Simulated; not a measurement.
Monolayer Nb$_{2}$OSTe (V2Se2O-type, P4mm in the vacuum cell, 5 atoms) is relaxed with PBE (plane waves, PAW). What in-plane lattice and thickness result?

a = 4.090 Å; 3.63 Å between the outermost nuclei.

Electronic character: metallic. Work function: 4.19 eV on the Te side, 5.15 eV on the S side. Step of the vacuum level across the layer: 0.96 eV. Gap with spin–orbit coupling: none. Highest zone-centre frequency: 490 cm^-1. Dynamical stability at Γ: no clearly imaginary mode.

The layer was typed in or built on a layer type; whether it exists free-standing was not checked. Symmetry was held in the PBE relaxation. The workflow began spin-polarised and lost its moments. As this level gives no gap, phonon frequencies hold no LO–TO term and depend on the k-mesh and smearing (Fermi–Dirac, 0.1 eV here). Spin–orbit coupling is left out wherever it is not named.

Potentials: the later of the program's two PAW sets.
